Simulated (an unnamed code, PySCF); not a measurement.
Question: Find candidates with highest occupied level -20 to -14 eV (PBE/def2-TZVPD, PySCF); vertical ionisation energy (to the doublet) 16 to 25 eV (CCSD(T)/CBS(def2-TZVPPD,def2-QZVPPD), the unnamed code); orbital gap 11 to 15 eV (HF/def2-TZVPD, PySCF).

Answer: Several could match; the three computed here: 

| substance | highest occupied level | vertical ionisation energy (to the doublet) | orbital gap | conditions |
|---|---|---|---|---|
| HBe+ (SMILES [BeH+]) | -15.84 eV | 20.48 eV | 12.48 eV | gas phase, geometry PBE0-D3(BJ)/def2-TZVPD; geometry B3LYP-D3(BJ)/def2-TZVP (unnamed code). Frozen core, no spin-orbit coupling |
| BeCl+ (SMILES [Be+][Cl]) | -14.79 eV | 19.12 eV | 11.17 eV | gas phase, geometry B3LYP-D3(BJ)/def2-TZVPD; geometry B3LYP-D3(BJ)/def2-TZVP (unnamed code). Frozen core, no spin-orbit coupling |
| FSn+ (SMILES [F][Sn+]) | -15.16 eV | 19.05 eV | 12.70 eV | gas phase, geometry PBE0-D3(BJ)/def2-TZVP; geometry B3LYP-D3(BJ)/def2-TZVP (unnamed code). Frozen core, no spin-orbit coupling |

Stability and synthesis are not judged here.
